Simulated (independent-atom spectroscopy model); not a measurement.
Simulated: angle-resolved photoelectron peak ratio of a uniform film on a substrate, with effective attenuation lengths from TPP-2M inelastic mean free paths (nominal band gaps) corrected for elastic scattering by the single-scattering albedo, Dirac-Hartree-Slater cross sections, magic-angle geometry in the dipole approximation. Angles are from the surface normal. Film Sc (2.99 g/cm³) on GaN (6.15 g/cm³), photon energy 1486.7 eV, peaks Sc 2p3/2 (film) and Ga 2p3/2 (substrate).

Attenuation lengths: 2.37 nm for the film peak in the film, 0.959 nm for the substrate peak in the film and 0.707 nm in the substrate.

Task: The model is R = R∞·[1 − exp(−d/(L_f cos θ))]/exp(−d/(L_s cos θ)), with L_f and L_s the lengths of the film and substrate peaks in the film, and R∞ = 0.5881 the ratio of the two bulk signals. How thick is the film?

| emission angle (°) | film/substrate ratio |
| --- | --- |
| 0 | 1.77 |
| 10 | 1.84 |
| 20 | 2.07 |
| 30 | 2.57 |
| 40 | 3.62 |
| 45 | 4.60 |
| 50 | 6.24 |
| 55 | 9.24 |

Result: d = 1.7 nm. At normal emission 1 − exp(−d/L_f) = 0.512 and exp(−d/L_s) = 0.170, which gives R ≈ 1.77.
